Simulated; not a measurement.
# Single point on Mg2Rh

System: generated Mg2Rh in the fluorite structure, strained and with atoms displaced, expanded.

PBE, all-electron LAPW, scalar-relativistic, point nucleus. Brillouin zone: 2×2×2 (shift 0.5, 0.5, 0.5 mesh steps), Fermi–Dirac smearing of 0.15 eV; a denser mesh would shift the values. For a metal, stress, forces and moments on so few k-points can be far from the converged ones. On this fcc-type cell the shift lowers the mesh's symmetry. No spin polarisation. The cell's electron count is odd, so a run with spin could end lower. Labels count atoms in the order given.

```
Rh Mg
1.0
    -3.48009    0.05592    3.23663
     0.02105    3.31388    3.31360
    -3.53417    3.29098    0.00185
Rh Mg
1 2
Direct
  0.62201 0.14339 0.78584
  0.81860 0.37836 0.04930
  0.33411 0.91360 0.50768
```

Forces (eV/Å): Rh1 (0.343, -0.025, -0.320); Mg2 (-0.269, 0.368, 0.724); Mg3 (-0.074, -0.343, -0.404).

Stress (GPa; xx, yy, zz, yz, xz, xy; compression positive): -10.33, -6.82, -6.67, -1.68, -0.41, -0.08.

```json
{
 "All-electron E − TS, for this scheme": "-141092.269 eV",
 "Pressure": "-7.94 GPa",
 "Largest force": "0.855 eV/Å"
}
```

**Question.** Switch to r2SCAN by all-electron PAW datasets generated for the cell without frozen cores, scalar-relativistic, point nucleus, all else held.

**Answer.** Compared with PBE, the pressure goes down by 1.36 GPa to -9.30 GPa, and the forces move by 0.049 eV/Å (r.m.s. over the atoms).

```csv
atom,Fx (eV/Å),Fy (eV/Å),Fz (eV/Å)
Rh1,0.285,-0.017,-0.294
Mg2,-0.256,0.367,0.728
Mg3,-0.029,-0.349,-0.434
```
